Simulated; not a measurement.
A starting guess for ZnSnN2:

```yaml
crystal:
  lattice:
    - [1.57336, 0.90838, 5.20968]
    - [-1.57336, 0.90838, 5.20968]
    - [0.00000, -1.81676, 5.20968]
  atoms:
    - { symbol: Zn, position: [0.00000, 0.00000, 0.00000] }
    - { symbol: Sn, position: [0.50000, 0.50000, 0.50000] }
    - { symbol: N, position: [0.75853, 0.75853, 0.75853] }
    - { symbol: N, position: [0.24147, 0.24147, 0.24147] }
```

**Question.** What pressure and largest force component does r²SCAN in a plane-wave PAW code find here?

**Answer.** 4.3 GPa and 1.35 eV/Å.

**Question.** Cell and atoms are relaxed under the start's symmetry. What changes?

**Answer.** The volume grows by 0.2 % and the energy changes by -27 meV/atom; space group R-3m. Structure at the end of this first relaxation, on a 9×9×9 k-mesh:
```yaml
crystal:
  lattice:
    - [1.58361, 0.91430, 5.15068]
    - [-1.58361, 0.91430, 5.15068]
    - [0.00000, -1.82860, 5.15068]
  atoms:
    - { symbol: Zn, position: [0.00000, 0.00000, 0.00000] }
    - { symbol: Sn, position: [0.50000, 0.50000, 0.50000] }
    - { symbol: N, position: [0.75355, 0.75355, 0.75355] }
    - { symbol: N, position: [0.24645, 0.24645, 0.24645] }
```

The start of the workflow was typed in or built on a structure type; neither database checked (COD, Materials Project) lists it. It is a hypothetical layered cell with octahedral Zn and Sn; the known phase of ZnSnN2 is wurtzite-derived, with tetrahedral cations. The cell was relaxed with r²SCAN under the symmetry of its start; its stability against distortions is not shown here. Spin–orbit coupling is left out wherever it is not named.

Potentials: the later of the program's two PAW sets.
